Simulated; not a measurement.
MoSe2 in space group P6_3/mmc (No. 194; Mo on 2d, Se on 4f), DFT-r²SCAN+D4 with PAW potentials. The conduction-band minimum lies on the K–Γ line, 45 % of the way from K, with 6 equivalent valleys. Second derivatives d²E/dk² of the lowest band at one valley (eV·Å²), along Cartesian directions:

```
direction  d²E/dk²
---------  -------
[100]        10.89
[010]        13.62
[001]        13.75
[110]        14.64
[101]        12.32
[011]        13.69
```

Problem. Find the principal effective masses, the density-of-states mass and the conductivity mass.

Solution. Off-diagonal terms follow from H_xy = H[110] − (H_xx + H_yy)/2, and m*/mₑ = 7.620 eV·Å² over each eigenvalue: 0.51, 0.55, 0.80. One valley's DOS mass (m₁m₂m₃)^(1/3) = 0.61, conductivity mass 3/(Σ 1/mᵢ) = 0.60 mₑ.

Problem. What effective density of states Nc follows at 300 K for parabolic valleys?

Solution. Nc = 2.509e19 × 6 × (0.61)^(3/2) ≈ 7.2e19 cm⁻³.

Problem. With the computed static dielectric constant 13.1 (mean of the diagonal), estimate a hydrogenic donor's binding energy and radius.

Solution. E = 13.606 eV × 0.60/13.1² ≈ 48 meV; a = 0.529 Å × ε/m* ≈ 12 Å. Semilocal masses tend to be too small when the gap is underestimated.

The r²SCAN+D4 relaxation kept the symmetry of its start. No spin polarisation was allowed. Spin–orbit coupling is left out wherever it is not named.

Potentials: the later of the program's two PAW sets.
